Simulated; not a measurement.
Input:

LiGeN:
```
LiGeN
1.0
    2.97922     0.00000     0.00000
   -1.48961     2.58008     0.00000
    0.00000     0.00000     9.32142
Li Ge N
2 2 2
Direct
  0.66667   0.33333   0.74328
  0.33333   0.66667   0.24328
  0.00000   0.00000   0.49785
  0.00000   0.00000   0.99785
  0.33333   0.66667   0.60351
  0.66667   0.33333   0.10351
```

This is the PBEsol-relaxed structure.

### Question
All from PBEsol (plane waves, PAW), unless another level is named. Estimate the formation energy from the elements (no fitted shifts).

### Answer
-0.38 eV/atom.

### Question
And the band gap?

### Answer
1.46 eV (indirect).

### Question
What about the hole effective mass?

### Answer
0.39, 1.4, 13 mₑ (principal values).

### Question
And the conduction-band minimum?

### Answer
at M (3 equivalent valleys).

### Question
And the valence-band maximum?

### Answer
on the K–Γ line, 55 % of the way from K.

Space group P6_3mc. The first step of the workflow began from a Materials Project structure, measured or hypothetical; the Crystallography Open Database copy checked does not list it. Whether it is the stable phase at ambient conditions was not checked. The PBEsol relaxation kept the symmetry of its start; whether a distortion lowers the energy is not shown. The references are the lowest solids computed at this level, not always the standard phases (solids in place of the gases). Scalar-relativistic: spin–orbit coupling is off unless named, which matters more the heavier the elements.

Potentials: the later of the program's two PAW sets.
